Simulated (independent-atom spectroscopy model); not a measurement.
**Angle-resolved photoemission from 7.1 nm In on Si**

Model calculation of the angle-resolved photoelectron peak ratio of a uniform film on a substrate, with effective attenuation lengths from TPP-2M inelastic mean free paths (nominal band gaps) corrected for elastic scattering by the single-scattering albedo, Dirac-Hartree-Slater cross sections, magic-angle geometry in the dipole approximation. Angles are from the surface normal. Film In (6.78 g/cm³) on Si (2.33 g/cm³), photon energy 1486.7 eV, peaks In 3d5/2 (film) and Si 2s (substrate).

Attenuation lengths: 2.02 nm for the film peak in the film, 2.50 nm for the substrate peak in the film and 2.75 nm in the substrate.

The ratio is R = R∞·[1 − exp(−d/(L_f cos θ))]/exp(−d/(L_s cos θ)), with L_f and L_s the first two lengths and R∞ = 7.177 the ratio of the bulk signals, which holds the third.

```
emission angle (°)  film/substrate ratio
                 0                   119
                10                   124
                20                   143
                30                   187
                40                   288
```
